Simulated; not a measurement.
NbCuN$_{2}$ in space group R-3m (No. 166; Nb on 3b, Cu on 3a, N on 6c) under volume change, DFT-r²SCAN with PAW potentials, shape and atoms relaxed at each volume.

```json
[
 {"V (Å³/atom)": "11.268", "E − E(relaxed) (meV/atom)": "76.3", "P (GPa)": "23.74", "gap on the k-mesh (eV)": "0.29"},
 {"V (Å³/atom)": "11.639", "E − E(relaxed) (meV/atom)": "32.1", "P (GPa)": "14.60", "gap on the k-mesh (eV)": "0.36"},
 {"V (Å³/atom)": "12.011", "E − E(relaxed) (meV/atom)": "7.6", "P (GPa)": "6.75", "gap on the k-mesh (eV)": "0.41"},
 {"V (Å³/atom)": "12.382", "E − E(relaxed) (meV/atom)": "0.0", "P (GPa)": "0.00", "gap on the k-mesh (eV)": "0.46"},
 {"V (Å³/atom)": "12.754", "E − E(relaxed) (meV/atom)": "6.9", "P (GPa)": "-5.79", "gap on the k-mesh (eV)": "0.50"},
 {"V (Å³/atom)": "13.125", "E − E(relaxed) (meV/atom)": "26.2", "P (GPa)": "-10.76", "gap on the k-mesh (eV)": "0.53"},
 {"V (Å³/atom)": "13.497", "E − E(relaxed) (meV/atom)": "56.2", "P (GPa)": "-15.01", "gap on the k-mesh (eV)": "0.55"}
]
```

Q: What does a third-order Birch–Murnaghan fit give for V₀, B₀ and B′?

A: V₀ = 12.38 Å³/atom, B₀ = 208 GPa, B′ = 4.1.

Q: How does the gap respond to pressure near equilibrium?

A: dE_g/d ln V ≈ 1.4 eV, so dE_g/dP = −(dE_g/d ln V)/B₀ ≈ -6.9 meV/GPa (for the gap sampled on this mesh).

The start of the workflow was typed in or built on a structure type; neither database checked (COD, Materials Project) lists it. Its standing as an ambient phase is unchecked. Symmetry was held in the r²SCAN relaxation; whether a distortion lowers the energy is not shown. The workflow began spin-polarised and lost its moments. Spin–orbit coupling is left out wherever it is not named.

Potentials: the later of the program's two PAW sets.
